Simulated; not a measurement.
Relaxed NbO2 (rutile):

```xyz
6
Lattice="4.8895 0.0000 0.0000 0.0000 4.8895 0.0000 0.0000 0.0000 2.8666" Properties=species:S:1:pos:R:3 pbc="T T T"
Nb     2.4447     2.4447     1.4333
Nb     0.0000     0.0000     0.0000
O      3.4778     3.4778     0.0000
O      1.4117     1.4117     0.0000
O      3.8564     1.0331     1.4333
O      1.0331     3.8564     1.4333
```

A phonon eigenvector at Γ is frozen into this cell: atom i moves by Q times the vector below, so Q is the largest atomic displacement, in Å. The cell is held.

```csv
atom,x,y,z
Nb1,0.000,0.000,1.000
Nb2,0.000,0.000,-1.000
O3,0.000,0.000,0.881
O4,0.000,0.000,0.881
O5,0.000,0.000,-0.881
O6,0.000,0.000,-0.881
```

The numbers are results of LDA (plane waves to 420 eV, PAW, scalar-relativistic), not measurements. k mesh 10×10×16 (Γ-centred), Fermi-Dirac smearing 0.05 eV. E stands for the smeared free energy. With partly filled bands, energies and forces of such displacements shift with the k mesh and the smearing. NbO2 is run without spin polarisation and with no Hubbard U. NbO2 was relaxed with its symmetry unable to fall. This structure of NbO2 comes from the Materials Project and wasn't matched to a measured cell, so whether it has been observed is unchecked; the measured ambient cells at hand have space group No. 88. ΔE is measured from the undisplaced structure.

The scan covers Q from -0.180 to 0.180 Å in 13 points.

Problem. Is the energy the same for equal positive and negative displacements?

Solution. Even: the same for both signs.

Problem. Which space group does the distorted structure have?

Solution. P-42_1m (No. 113), lowered from P4_2/mnm.

Problem. What is the energy change at Q = 0.180 Å?

Solution. 196 meV/cell.

Problem. What harmonic wavenumber does the curvature at Q = 0 give?

Solution. 102 cm⁻¹.

(A displaced cell: forces are minus the slopes of the energy, force constants its curvatures, and phonons follow from these.)
